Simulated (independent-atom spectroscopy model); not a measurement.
**CaZn: electron backscattering and penetration**

Material: CaZn, density 3.343 g/cm³ (from a DFT-relaxed cell). Simulated by single-scattering Monte Carlo in a thick homogeneous target (6000 tracks per energy, so values carry statistical noise): Dirac partial-wave elastic cross sections of free atoms and continuous slowing down by the Joy-Luo formula, without straggling or secondary electrons. Tracks are followed down to 3 % of the beam energy or 100 eV, whichever is larger.

Input settings:

```yaml
task: "sem"
elements: ["Ca", "Zn"]
counts: [1, 1]
density: 3.343   # g/cm^3
beam_energy: [3, 7, 30]   # keV
tilt: 0   # deg
```

Beam tilt 0° from the normal.

```
beam (keV)  backscatter coefficient  mean exit energy / beam energy  depth holding 99 % of tracks (nm)  median deposition depth (nm)  radius holding 90 % of exits (nm)
         3                     0.28                            0.67                                130                            40                                 66
         7                     0.29                            0.68                                460                           150                                260
        30                     0.28                            0.68                               5100                          1700                               3000
```

Run: 1.4 s of CPU time on 1 thread of Intel(R) Xeon(R) Processor @ 2.60GHz (shared host), peak memory 0.87 GiB.
